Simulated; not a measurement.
CeO2 (fluorite, Fm-3m) under volume change, DFT-LDA with PAW potentials, scaled uniformly.

```tsv
V (Å³/atom)	E − E(relaxed) (meV/atom)	P (GPa)
11.669	79.2	23.89
12.054	33.1	14.61
12.438	7.8	6.72
12.823	0.0	0.00
13.208	7.0	-5.72
13.592	26.8	-10.57
13.977	57.2	-14.68
```

Problem. What does a third-order Birch–Murnaghan fit give for V₀, B₀ and B′?

Solution. V₀ = 12.82 Å³/atom, B₀ = 206 GPa, B′ = 4.4.

The LDA relaxation kept the symmetry of its start; phonons on a q-mesh show no instability. The run is not spin-polarised. The 4f shell is in the valence. No Hubbard U is applied. Spin–orbit coupling is left out wherever it is not named.

Potentials: the later of the program's two PAW sets.
